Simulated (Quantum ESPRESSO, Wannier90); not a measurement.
# ZrS (P4/nmm): Wannier90 run

Materials Project entry mp-7859; symmetrised, unrelaxed at this level. COD (Crystallography Open Database) has the formula in 2 space groups, this one among them (matched by group alone). Method: PBEsol plane waves in Quantum ESPRESSO 7.5 (PseudoDojo norm-conserving files, 53 Ry, no spin polarisation, no spin-orbit coupling), Bloch states on a 8×8×6 mesh through Γ, Wannier90 4.0.1. Density: 8×8×6 mesh, cold smearing 0.01 Ry.

On the energy scale of pw.x, whose zero is arbitrary, the Fermi level lies at 14.23 eV.

Input w.win:

```
num_bands = 6
num_wann = 6
exclude_bands = 1-2,9-39
num_iter = 1000
conv_tol = 1.0e-6
conv_window = 4
write_hr = true
write_u_matrices = true
auto_projections = true
begin unit_cell_cart
ang
    3.5877400000    0.0000000000    0.0000000000
    0.0000000000    3.5877400000    0.0000000000
    0.0000000000    0.0000000000    5.5990700000
end unit_cell_cart
begin atoms_frac
Zr   0.0000000000  0.5000000000 -0.1831400000
Zr   0.5000000000  0.0000000000  0.1831400000
S    0.0000000000  0.5000000000  0.3019200000
S    0.5000000000  0.0000000000 -0.3019200000
end atoms_frac
mp_grid = 8 8 6
begin kpoints
0.0000000000 0.0000000000 0.0000000000
0.0000000000 0.0000000000 0.1666666667
0.0000000000 0.0000000000 0.3333333333
... (381 more lines: the 8x8x6 mesh through Gamma)
end kpoints
```

Input of pw2wannier90.x that gives the overlap and projection files (equivalent; here they were cut from one run over all bands):

```
&inputpp
  outdir = './out'
  prefix = 'pwscf'
  seedname = 'w'
  write_amn = .true.
  write_mmn = .true.
  atom_proj = .true.
  atom_proj_exclude = 1 5 6 7 8 9 10 11 15 16 17 18 19 20 21 22 23 24 25 26 27 28
/
```

Output w.wout (banner and timings cut):

```
                                    ------
                                    SYSTEM
                                    ------

                              Lattice Vectors (Ang)
                    a_1     3.587740   0.000000   0.000000
                    a_2     0.000000   3.587740   0.000000
                    a_3     0.000000   0.000000   5.599070

                   Unit Cell Volume:      72.07055  (Ang^3)

                        Reciprocal-Space Vectors (Ang^-1)
                    b_1     1.751293   0.000000   0.000000
                    b_2     0.000000   1.751293   0.000000
                    b_3     0.000000   0.000000   1.122184

 *----------------------------------------------------------------------------*
 |   Site       Fractional Coordinate          Cartesian Coordinate (Ang)     |
 +----------------------------------------------------------------------------+
 | zr   1   0.00000   0.50000  -0.18314   |    0.00000   1.79387  -1.02541    |
 | zr   2   0.50000   0.00000   0.18314   |    1.79387   0.00000   1.02541    |
 | s    1   0.00000   0.50000   0.30192   |    0.00000   1.79387   1.69047    |
 | s    2   0.50000   0.00000  -0.30192   |    1.79387   0.00000  -1.69047    |
 *----------------------------------------------------------------------------*
                                ------------
                                K-POINT GRID
                                ------------

             Grid size =  8 x  8 x  6      Total points =  384

 *---------------------------------- MAIN ------------------------------------*
 |  Number of Wannier Functions               :                 6             |
 |  Number of Objective Wannier Functions     :                 6             |
 |  Number of input Bloch states              :                 6             |
 |  Output verbosity (1=low, 5=high)          :                 1             |
 |  Timing Level (1=low, 5=high)              :                 1             |
 |  Optimisation (0=memory, 3=speed)          :                 3             |
 |  Length Unit                               :               Ang             |
 |  Post-processing setup (write *.nnkp)      :                 F             |
 |  Using Gamma-only branch of algorithms     :                 F             |
 *----------------------------------------------------------------------------*
 *------------------------------- WANNIERISE ---------------------------------*
 |  Total number of iterations                :              1000             |
 |  Number of CG steps before reset           :                 5             |
 |  Trial step length for line search         :             2.000             |
 |  Convergence tolerence                     :         0.100E-05             |
 |  Convergence window                        :                 4             |
 |  Iterations between writing output         :                 1             |
 |  Iterations between backing up to disk     :               100             |
 |  Write r^2_nm to file                      :                 F             |
 |  Write xyz WF centres to file              :                 F             |
 |  Write on-site energies <0n|H|0n> to file  :                 F             |
 |  Use guiding centre to control phases      :                 F             |
 |  Use phases for initial projections        :                 F             |
 *----------------------------------------------------------------------------*
 *-------------------------------- PLOTTING ----------------------------------*
 |  Plotting Hamiltonian in WF basis          :                 T             |
 *----------------------------------------------------------------------------*

       ... (k-mesh section left out)

 Starting a new Wannier90 calculation ...

 Reading overlaps from w.mmn

 Reading projections from w.amn

 *------------------------------- WANNIERISE ---------------------------------*
 +--------------------------------------------------------------------+<-- CONV
 | Iter  Delta Spread     RMS Gradient      Spread (Ang^2)            |<-- CONV
 +--------------------------------------------------------------------+<-- CONV

 ------------------------------------------------------------------------------
 Initial State
  WF centre and spread    1  ( -0.000000,  1.793870, -1.022012 )     0.63428469
  WF centre and spread    2  ( -0.000000,  1.793870, -1.029217 )     0.64023869
  WF centre and spread    3  (  0.000000,  1.793870, -1.029217 )     0.64023869
  WF centre and spread    4  (  1.793870,  0.000000,  1.022012 )     0.63428469
  WF centre and spread    5  (  1.793870, -0.000000,  1.029217 )     0.64023869
  WF centre and spread    6  (  1.793870,  0.000000,  1.029217 )     0.64023869
  Sum of centres and spreads (  5.381610,  5.381610, -0.000000 )     3.82952416

      0     0.383E+01     0.0000000000        3.8295241566  <-- CONV
        O_D=      0.0000073 O_OD=      0.0003524 O_TOT=      3.8295242 <-- SPRD
 ------------------------------------------------------------------------------
      1    -0.224E-06     0.0002160777        3.8295239326  <-- CONV
        O_D=      0.0000073 O_OD=      0.0003522 O_TOT=      3.8295239 <-- SPRD
      2    -0.220E-07     0.0000915218        3.8295239106  <-- CONV
        O_D=      0.0000073 O_OD=      0.0003522 O_TOT=      3.8295239 <-- SPRD
      3    -0.396E-08     0.0000763251        3.8295239066  <-- CONV
        O_D=      0.0000073 O_OD=      0.0003522 O_TOT=      3.8295239 <-- SPRD
      4    -0.234E-08     0.0000399848        3.8295239043  <-- CONV
        O_D=      0.0000073 O_OD=      0.0003522 O_TOT=      3.8295239 <-- SPRD
             <<<     Delta < 1.000E-06  over  4 iterations     >>>
             <<< Wannierisation convergence criteria satisfied >>>
 Final State
  WF centre and spread    1  ( -0.000000,  1.793870, -1.022012 )     0.63428564
  WF centre and spread    2  ( -0.000000,  1.793870, -1.029217 )     0.64023815
  WF centre and spread    3  (  0.000000,  1.793870, -1.029217 )     0.64023815
  WF centre and spread    4  (  1.793870,  0.000000,  1.022012 )     0.63428564
  WF centre and spread    5  (  1.793870, -0.000000,  1.029217 )     0.64023815
  WF centre and spread    6  (  1.793870,  0.000000,  1.029217 )     0.64023815
  Sum of centres and spreads (  5.381610,  5.381610, -0.000000 )     3.82952391

         Spreads (Ang^2)       Omega I      =     3.829164429
        ================       Omega D      =     0.000007319
                               Omega OD     =     0.000352156
    Final Spread (Ang^2)       Omega Total  =     3.829523904
```
